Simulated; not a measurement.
A run. Input:

Input:
```yaml
crystal:
  lattice:
    - [3.3961356714, 0.0, 0.0]
    - [-1.6980678357, 2.9411397662, 0.0]
    - [0.0, 0.0, 45.0]
  periodic: [true, true, false]
  atoms:
    - { symbol: P, position: [0.3333333333, 0.6666666667, 0.3967444661] }
    - { symbol: Si, position: [0.6666666667, 0.3333333333, 0.4188570797] }
    - { symbol: P, position: [0.6666666667, 0.3333333333, 0.4683336649] }
    - { symbol: Ti, position: [0.0, 0.0, 0.5] }
    - { symbol: P, position: [0.3333333333, 0.6666666667, 0.5316663351] }
    - { symbol: Si, position: [0.3333333333, 0.6666666667, 0.5811429203] }
    - { symbol: P, position: [0.6666666667, 0.3333333333, 0.6032555339] }
kpoints:
  mp_grid: { grid: [24, 24, 1] }
basis: { xc_grid: 2 }
hamiltonian:
  xc: pbe
  pseudopotentials: { kind: paw }
scf:
  occupations: { method: gaussian, width: 0.05 }
relax:
  f_tol: 0.005
  max_steps: 150
output:
  eigenvalues: true
  stress: true
  write_potential: true
  volumetric_format: []
```

Output (shortened):

```
WARN output.stress: scf.convergence.dr2_threshold = 2.5e-8 eV (the default of a walk held to its f_tol) is looser than the 7e-10 eV advised for a printed …
Pseudopotential: P, paw, valence charge 5
Pseudopotential: Si, paw, valence charge 4
Pseudopotential: Ti, paw, valence charge 12
Functional definition: PBE
Crystal: 7 atoms, lattice volume = 449.483 Å³
Basis set: ecut = 420 eV, 8827 PW (Γ), exchange–correlation on 48×48×640 points (8 copies of the dense FFT grid, shifted against one another)
Bands: 27, of which v1, the nominal top of the filled ones, is band 20 counted from 1 (19 counted from 0)
Symmetry: 12 space group operations
Space group: P-3m1 (ITA 164), of the structure as read, at distance tolerance 7.7e-5 Å
k-points: 61 of 576
SCF iter   1: F=—  HF=-6796.400773 eV  |F-HF|=—  |Δ(HF+E_count)|=         —  Δρ=3.19e-3  dr2=2.54e-1  ethr=1.77e-3  ⟨swp⟩=14.3  Hψ=14592  notcnv=0  defer=3
preconditioner: auto → LDOS
SCF iter   2: F=—  HF=-6796.390780 eV  |F-HF|=—  |Δ(HF+E_count)|=   9.99e-3  Δρ=1.91e-3  dr2=1.20e-1  ethr=6.35e-4  ⟨swp⟩=3.8  Hψ=3178  notcnv=0  defer=115
SCF iter   3: F=—  HF=-6796.379092 eV  |F-HF|=—  |Δ(HF+E_count)|=   1.17e-2  Δρ=6.22e-4  dr2=1.49e-2  ethr=3.01e-4  ⟨swp⟩=3.3  Hψ=2869  notcnv=0  defer=115
SCF iter   4: F=—  HF=-6796.376837 eV  |F-HF|=—  |Δ(HF+E_count)|=   2.25e-3  Δρ=1.52e-4  dr2=8.18e-5  ethr=3.74e-5  ⟨swp⟩=2.9  Hψ=2607  notcnv=0  defer=115
SCF iter   5: F=—  HF=-6796.376845 eV  |F-HF|=—  |Δ(HF+E_count)|=   7.98e-6  Δρ=5.62e-5  dr2=1.41e-5  ethr=2.04e-7  ⟨swp⟩=3.5  Hψ=4008  notcnv=0  defer=115
SCF iter   6: F=—  HF=-6796.376860 eV  |F-HF|=—  |Δ(HF+E_count)|=   1.50e-5  Δρ=1.28e-5  dr2=7.17e-7  ethr=3.54e-8  ⟨swp⟩=2.9  Hψ=2960  notcnv=0  defer=115
SCF iter   7: F=-6796.376861 eV  HF=-6796.376861 eV  |F-HF|=2.37e-7  |Δ(HF+E_count)|=   1.24e-6  Δρ=3.64e-6  dr2=3.83e-8  ethr=1.56e-9  ⟨swp⟩=26.0  Hψ=20665  notcnv=0
SCF 1 converged in 7 iterations: F = -6796.376861 eV  dr2 = 3.83e-8
relax step   1: F+E_penalty+E_count = -6796.37686128 eV  Δ(F+E_penalty+E_count) = +0.000e0 eV  max|allowed force component| = 7.782e-1 eV/Å  Δτ_max = 0.0000 Å  (7 SCF iters, dr2 threshold 6.25e-7 eV, accepted)
Crystal: 7 atoms, lattice volume = 449.483 Å³
iter 1 solved again at ethr=5.93e-4 eV; its pass at ethr=3.10e-3 eV (dr2=2.37e-1 eV) is discarded
SCF iter   1: F=—  HF=-6796.490621 eV  |F-HF|=—  |Δ(HF+E_count)|=         —  Δρ=4.95e-3  dr2=2.29e-1  ethr=5.93e-4  ⟨swp⟩=2.1  Hψ=8279  notcnv=0  defer=118
preconditioner: auto → LDOS
SCF iter   2: F=—  HF=-6796.497007 eV  |F-HF|=—  |Δ(HF+E_count)|=   6.39e-3  Δρ=2.62e-3  dr2=2.29e-1  ethr=5.73e-4  ⟨swp⟩=3.8  Hψ=2959  notcnv=0  defer=118
SCF iter   3: F=—  HF=-6796.471548 eV  |F-HF|=—  |Δ(HF+E_count)|=   2.55e-2  Δρ=1.05e-3  dr2=2.93e-2  ethr=5.73e-4  ⟨swp⟩=3.9  Hψ=3260  notcnv=0  defer=118
SCF iter   4: F=—  HF=-6796.467046 eV  |F-HF|=—  |Δ(HF+E_count)|=   4.50e-3  Δρ=2.24e-4  dr2=8.55e-4  ethr=7.32e-5  ⟨swp⟩=2.7  Hψ=2897  notcnv=0  defer=117
SCF iter   5: F=-6796.467128 eV  HF=-6796.467136 eV  |F-HF|=7.45e-6  |Δ(HF+E_count)|=   8.93e-5  Δρ=5.95e-5  dr2=3.31e-5  ethr=9.46e-8  ⟨swp⟩=29.0  Hψ=26427  notcnv=0
SCF 2 converged in 5 iterations: F = -6796.467128 eV  dr2 = 3.31e-5
  Residual-converged pass: ⟨swp⟩=1.0  Hψ=1891  notcnv=0  max |occ|·‖R‖ = 7.0e-9 eV (tolerance 1.0e-8 eV)  dr2=3.31e-5  dr2_onsite=7.04e-7  max |Δocc| = 1.7e-10
relax step   2: F+E_penalty+E_count = -6796.46712819 eV  Δ(F+E_penalty+E_count) = -9.027e-2 eV  max|allowed force component| = 1.991e-1 eV/Å  Δτ_max = 0.1205 Å  (5 SCF iters, dr2 threshold 3.79e-5 eV, accepted)
Crystal: 7 atoms, lattice volume = 449.483 Å³
SCF iter   1: F=—  HF=-6796.469716 eV  |F-HF|=—  |Δ(HF+E_count)|=         —  Δρ=4.39e-4  dr2=8.36e-4  ethr=4.91e-5  ⟨swp⟩=2.9  Hψ=4074  notcnv=0  defer=121
preconditioner: auto → LDOS
SCF iter   2: F=—  HF=-6796.469613 eV  |F-HF|=—  |Δ(HF+E_count)|=   1.03e-4  Δρ=1.81e-4  dr2=6.61e-4  ethr=2.09e-6  ⟨swp⟩=3.1  Hψ=3878  notcnv=0  defer=121
SCF iter   3: F=—  HF=-6796.469530 eV  |F-HF|=—  |Δ(HF+E_count)|=   8.35e-5  Δρ=1.01e-4  dr2=3.16e-4  ethr=1.65e-6  ⟨swp⟩=2.5  Hψ=2553  notcnv=0  defer=121
SCF iter   4: F=—  HF=-6796.469487 eV  |F-HF|=—  |Δ(HF+E_count)|=   4.31e-5  Δρ=3.78e-5  dr2=3.69e-5  ethr=7.90e-7  ⟨swp⟩=2.9  Hψ=2627  notcnv=0  defer=121
SCF iter   5: F=-6796.469483 eV  HF=-6796.469483 eV  |F-HF|=3.46e-7  |Δ(HF+E_count)|=   3.52e-6  Δρ=5.71e-6  dr2=6.79e-7  ethr=6.19e-9  ⟨swp⟩=24.0  Hψ=22232  notcnv=0
SCF 3 converged in 5 iterations: F = -6796.469483 eV  dr2 = 6.79e-7
relax step   3: F+E_penalty+E_count = -6796.46948268 eV  Δ(F+E_penalty+E_count) = -2.354e-3 eV  max|allowed force component| = 1.291e-2 eV/Å  Δτ_max = 0.0126 Å  (5 SCF iters, dr2 threshold 2.48e-6 eV, accepted)
Crystal: 7 atoms, lattice volume = 449.483 Å³
SCF iter   1: F=—  HF=-6796.469515 eV  |F-HF|=—  |Δ(HF+E_count)|=         —  Δρ=6.06e-5  dr2=2.80e-5  ethr=3.23e-7  ⟨swp⟩=2.7  Hψ=3938  notcnv=0
preconditioner: auto → LDOS
SCF iter   2: F=—  HF=-6796.469550 eV  |F-HF|=—  |Δ(HF+E_count)|=   3.46e-5  Δρ=4.58e-5  dr2=5.91e-5  ethr=7.00e-8  ⟨swp⟩=3.2  Hψ=3718  notcnv=0
SCF iter   3: F=—  HF=-6796.469544 eV  |F-HF|=—  |Δ(HF+E_count)|=   6.05e-6  Δρ=1.25e-5  dr2=5.36e-6  ethr=7.00e-8  ⟨swp⟩=2.2  Hψ=2395  notcnv=0
SCF iter   4: F=—  HF=-6796.469501 eV  |F-HF|=—  |Δ(HF+E_count)|=   4.25e-5  Δρ=2.22e-6  dr2=6.83e-8  ethr=1.34e-8  ⟨swp⟩=3.3  Hψ=2904  notcnv=0
SCF iter   5: F=-6796.469501 eV  HF=-6796.469501 eV  |F-HF|=2.27e-9  |Δ(HF+E_count)|=   5.33e-8  Δρ=5.55e-7  dr2=2.54e-9  ethr=6.25e-11  ⟨swp⟩=19.5  Hψ=17488  notcnv=0
SCF 4 converged in 5 iterations: F = -6796.469501 eV  dr2 = 2.54e-9
relax step   4: F+E_penalty+E_count = -6796.46950102 eV  Δ(F+E_penalty+E_count) = -1.834e-5 eV  max|allowed force component| = 1.171e-3 eV/Å  Δτ_max = 0.0013 Å  (5 SCF iters, accepted)
WARN: The output density's exchange-correlation potential varies sharply where the density is thin …
the relaxation is at rest under the 12 symmetry operations that the run kept from its start: a minimum is not shown …
SCF converged after 5 iterations
Stability not checked: this state was not tested for a lower state beside it, because too few of the mixer's solves of this state at the end of the SCF gave a …
Free energy (F): -6796.469501 eV
Harris-Foulkes:  -6796.469501 eV  (|F-HF|=2.27e-9)
Internal energy: -6796.466797 eV  (E = F + TS)
E sigma→0 (E₀):  -6796.468149 eV
Entropy (-TS):   -0.002704 eV (-0.386 meV/atom)
Fermi energy:    -4.874888 eV
--- Per-component energies (eV) ---
  E_band       = -685.948719
  E_kinetic    = 642.215612
  E_local      = -113948.523317  (includes V_loc(G=0)·N_el)
  E_nonlocal   = 195.456779
  E_hartree    = 56546.935922
  E_xc         = -457.260144
  E_vxc        = -463.008730  (∫ρ·V_xc dr)
  E_paw        = -4350.757415  (= ΣΔE_a)
  E_vpaw       = -205.954806  (= ΣTr[D̂ρ^β])
  E_aug_tail   = 0.000148  (compensation charges beyond the density's cutoff)
  E_ewald      = 54575.465619
  E_smearing   = -0.002704  (= −TS)
  E_closure    =  0.000000  (closes the sum)
  Σ components = -6796.469501   (vs F -6796.469501, Δ=0.00e0)
  [band-id]    e_kinetic+e_local+e_nonlocal+2·e_hartree+e_vxc+e_vpaw+e_augmentation_tail = -685.942469   (vs E_band -685.948719, Δ=6.25e-3)
--- Forces (eV/Å), atoms counted from 1 ---
  atom   1  P      0.00000000     0.00000000     0.00016005
  atom   2  Si     0.00000000     0.00000000     0.00070857
  atom   3  P      0.00000000     0.00000000    -0.00117060
  atom   4  Ti     0.00000000     0.00000000     0.00000000
  atom   5  P      0.00000000     0.00000000     0.00117060
  atom   6  Si     0.00000000     0.00000000    -0.00070857
  atom   7  P      0.00000000     0.00000000    -0.00016005
  max |Σ_I F_I| component: 1.85e-17 eV/Å
--- 2D stress c σ (N/m, compression-positive) ---
        9.627924       0.000000       0.000000
        0.000000       9.627924       0.000000
        0.000000       0.000000       0.000000
  P = ½ c Tr σ = 9.6279 N/m
--- Band table (eV; the first three rows and the last of 61) ---
  k-point 0: bands = ["-61.7727", "-38.0468", "-38.0468", "-37.9860", "-18.9506", "-18.9165", "-16.8198", "-15.8860", "-11.9975", "-10.5919", "-8.2613", "-6.7470", "-6.5806", "-6.5806", "-5.9205", "-5.9205", "-5.8499", "-5.8499", "-4.7283", "-4.0175", …
  k-point 1: bands = ["-61.7725", "-38.0492", "-38.0473", "-37.9856", "-18.9249", "-18.8910", "-16.7960", "-15.8709", "-11.9753", "-10.5813", "-8.2414", "-6.8236", "-6.5835", "-6.5780", "-6.1390", "-6.0171", "-5.9799", "-5.9009", "-4.7479", "-4.1457", …
  k-point 2: bands = ["-61.7718", "-38.0561", "-38.0489", "-37.9843", "-18.8482", "-18.8147", "-16.7252", "-15.8264", "-11.9099", "-10.5513", "-8.1832", "-6.9870", "-6.8114", "-6.6822", "-6.5782", "-6.2732", "-6.1414", "-6.0323", "-4.8975", "-4.3785", …
  k-point 60: bands = ["-61.7581", "-38.1425", "-38.1425", "-37.9571", "-15.3801", "-15.3801", "-15.2334", "-15.2334", "-12.8520", "-12.8520", "-10.8077", "-10.7795", "-9.1277", "-9.1277", "-8.6083", "-8.6083", "-8.4720", "-7.3124", "-6.8624", "-6.8624", …
  ° read free of the cell's end (the report's vacuum.weakly_bound_levels)
--- Relaxed structure (4 steps of the walk, 4 accepted, 0 SCFs on fresh bases) ---
  F+E_penalty+E_count = -6796.46950102 eV   max|allowed force component| = 1.171e-3 eV/Å
  cell:  # Å, volume = 449.4829 Å³
    - [3.396135671439883, 0.0, 0.0]
    - [-1.6980678357199415, 2.9411397661654606, 0.0]
    - [0.0, 0.0, 45.0]
  atoms:
    - { symbol: P, position: [0.33333333333333326, 0.6666666666666665, 0.39414582710042667] }
    - { symbol: Si, position: [0.6666666666666666, 0.33333333333333326, 0.41757460126107754] }
    - { symbol: P, position: [0.6666666666666666, 0.33333333333333326, 0.4668635754415932] }
    - { symbol: Ti, position: [0.0, 0.0, 0.5] }
    - { symbol: P, position: [0.33333333333333326, 0.6666666666666665, 0.5331364245584068] }
    - { symbol: Si, position: [0.33333333333333326, 0.6666666666666665, 0.5824253987389225] }
    - { symbol: P, position: [0.6666666666666666, 0.33333333333333326, 0.6058541728995733] }
```

Cost: roughly 4 core-minutes on shared cores.

This run is a variant of the relaxed cell: strain -4 % along x, -4 % along y, atoms relaxed.

The layer was typed in or built on a layer type; whether it exists free-standing was not checked. The strained cell keeps its size and symmetry.

Potentials: the later of the program's two PAW sets.

The program is a plane-wave DFT code.
